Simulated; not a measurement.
Ge$_{3}$N$_{4}$ in space group Fd-3m (No. 227; Ge on 16c, Ge on 8b, N on 32e) at seven volumes, DFT-r²SCAN with PAW potentials, atoms relaxed at each volume in a fixed cubic cell. One row is withheld.

| V (Å³/atom) | P (GPa) | gap on the k-mesh (eV) |
|---|---|---|
| 9.010 | 28.97 | 3.08 |
| 9.307 | 17.64 | 2.94 |
| 9.605 | 8.07 | 2.82 |
| 9.902 | -0.01 | 2.70 |
| 10.199 | -6.82 | 2.39 |
| 10.496 | ? | ? |
| 10.793 | -17.34 | 1.65 |

### Question
Fit the shown pressures and predict the withheld one.

### Answer
Third-order Birch–Murnaghan: P = (3/2)B₀(x^(7/2) − x^(5/2))[1 + (3/4)(B′ − 4)(x − 1)] with x = (V₀/V)^(2/3). Least squares on the six rows gives V₀ = 9.902 Å³/atom, B₀ = 246.1 GPa, B′ = 4.67. At V = 10.496, x = 0.9619 and P = -12.52 GPa. The run itself gave -12.54 GPa.

### Question
Do the same for the gap.

### Answer
A parabola in y = ln(V/V₀) gives E_g = 2.65 + (-8.0)y + (-40)y² eV; at y = 0.0583 that is 2.05 eV. The run gave 2.01 eV. The parabola is only a rough guide: the rows show the gap changing slowly under compression and much faster on expansion, with a break near V₀ that suggests a change of band edge, and a smooth curve blurs it.

The r²SCAN relaxation kept the symmetry of its start. Spin–orbit coupling is left out wherever it is not named.

Potentials: the later of the program's two PAW sets.
